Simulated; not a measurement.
Computed properties of Ta2CoO6

Ta2CoO6:
```xyz
18
Lattice="4.7470 0.0000 0.0000 0.0000 4.7470 0.0000 0.0000 0.0000 9.1175" Properties=species:S:1:pos:R:3 pbc="T T T"
Ta     2.3735     2.3735     7.5734
Ta     2.3735     2.3735     1.5441
Ta     0.0000     0.0000     3.0147
Ta     0.0000     0.0000     6.1028
Co     2.3735     2.3735     4.5587
Co     0.0000     0.0000     0.0000
O      3.8462     3.8462     4.5587
O      0.9007     0.9007     4.5587
O      3.2742     1.4727     0.0000
O      1.4727     3.2742     0.0000
O      3.7763     3.7763     7.5161
O      0.9707     0.9707     1.6014
O      0.9707     0.9707     7.5161
O      3.7763     3.7763     1.6014
O      3.3442     1.4028     2.9573
O      1.4028     3.3442     6.1601
O      1.4028     3.3442     2.9573
O      3.3442     1.4028     6.1601
```
The run is spin-polarised; directions of the spins, atom by atom: 0 0 0 0 ↑ ↑ 0 0 0 0 0 0 0 0 0 0 0 0.

Space group P4_2/mnm (No. 136); conventional cell a = b = 4.747 Å, c = 9.117 Å, α = β = γ = 90.00°.

Method: r²SCAN in a plane-wave PAW code. The cell and atoms are relaxed at this level. Other levels are named where they apply.

### Cell and energy

* **Volume per atom**: 11.41 Å³
* **Density**: 8.35 g/cm³
* **Formation energy from the elements (no fitted shifts)**: -2.67 eV/atom

### Electronic structure

Band gap: 1.58 eV (indirect)
Valence-band maximum: on the A–Z line, 54 % of the way from A
Conduction-band minimum: on the Γ–X line, 75 % of the way from Γ (4 equivalent valleys)
Smallest direct gap on the standard path: 1.64 eV

### Magnetism

- Magnetic order = ferromagnetic
- Net moment = 0.33 μB per atom

The first step of the workflow began from a Materials Project structure, measured or hypothetical; the Crystallography Open Database files this formula in space group No. 136, but the cells were not matched. Its standing as an ambient phase is unchecked. The r²SCAN relaxation kept the symmetry of its start; its stability against distortions is not shown here. Spin order of the final state: ferromagnetic, chosen from 2 collinear starts compared on coarse meshes (ties went to the first, and starts can fall back to one state), not a proven ground state. Other orbital occupations within this spin state were not tried. No Hubbard U is applied. The references are the lowest solids computed at this level, not always the standard phases (solids in place of the gases). Spin–orbit coupling is left out wherever it is not named.

Potentials: the later of the program's two PAW sets.
